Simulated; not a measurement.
BeSO₄:
```
BeSO4
1.0
   -2.30251     2.30251     3.48894
    2.30251    -2.30251     3.48894
    2.30251     2.30251    -3.48894
S Be O
1 1 4
Cartesian
  0.00000   0.00000   0.00000
  0.00000   2.30251   1.74447
  1.71334  -1.22428   4.32636
  1.07823   0.58918  -0.83741
  0.58918   3.52679   0.83741
  1.22428   1.71334   2.65153
```

Relaxed with PBE. Special points in fractions of this cell's reciprocal vectors: Γ (0.000, 0.000, 0.000); X (0.000, 0.000, 0.500); P (0.250, 0.250, 0.250); N (0.000, 0.500, 0.000); M (0.500, 0.500, -0.500); S (0.359, 0.641, -0.359); S0 (-0.359, 0.359, 0.359); R (-0.218, 0.218, 0.500); G (0.500, 0.500, -0.218).

Q: List the band energies nearest the valence-band maximum at these points for DFT-PBE with PAW potentials.

A: In eV from the valence-band maximum; about four levels below and three above (degenerate sets whole), none deeper than 8.9 eV; points with the same levels are listed once.

```
k                          below                above
-  -----------------------------  -------------------
Γ        -1.49 -0.89 -0.11 -0.11  6.90 8.26 9.65 9.65
X        -1.64 -0.25 -0.11 -0.07       8.55 9.27 9.47
P        -1.67 -0.28 -0.19 -0.15       8.57 9.11 9.26
N         -1.78 -0.50 -0.28 0.00       8.49 8.89 9.46
M  -2.43 -2.43 -0.88 -0.04 -0.04       9.08 9.20 9.20
S        -1.76 -0.76 -0.16 -0.07       8.82 8.90 9.53
R        -1.65 -0.56 -0.17 -0.07       8.77 9.07 9.47
```

Space group I-4. The workflow started from an entry of the Crystallography Open Database (COD). Its standing as an ambient phase is unchecked. The PBE relaxation kept the symmetry of its start; its stability against distortions is not shown here.

Potentials: the later of the program's two PAW sets.
